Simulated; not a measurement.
SrZrO3 in space group P4mm (No. 99; Sr on 1b, Zr on 1a, O on 1a, O on 2c) at seven volumes, DFT-LDA with PAW potentials, shape and atoms relaxed at each. One row is withheld.

```tsv
V (Å³/atom)	P (GPa)
12.573	18.30
12.987	11.21
13.402	?
13.816	0.00
14.230	-4.24
14.645	-7.58
15.059	-9.72
```

**Question.** Fit the shown pressures and predict the withheld one.

**Answer.** P = (3/2)B₀(x^(7/2) − x^(5/2))[1 + (3/4)(B′ − 4)(x − 1)] with x = (V₀/V)^(2/3). Least squares on the six rows gives V₀ = 13.809 Å³/atom, B₀ = 149 GPa, B′ = 5.96. At V = 13.402, x = 1.0201 and P = 4.87 GPa. The run itself gave 5.13 GPa.

The first step of the workflow began from a Materials Project structure, measured or hypothetical; the Crystallography Open Database copy checked does not list it. COD files the formula under space group No. 62, 63, 221, so this cell is another polymorph or a model. Its standing as an ambient phase is unchecked. Symmetry was held in the LDA relaxation. At this level the phase is dynamically unstable (imaginary phonons). No spin polarisation was allowed.

Potentials: the later of the program's two PAW sets.
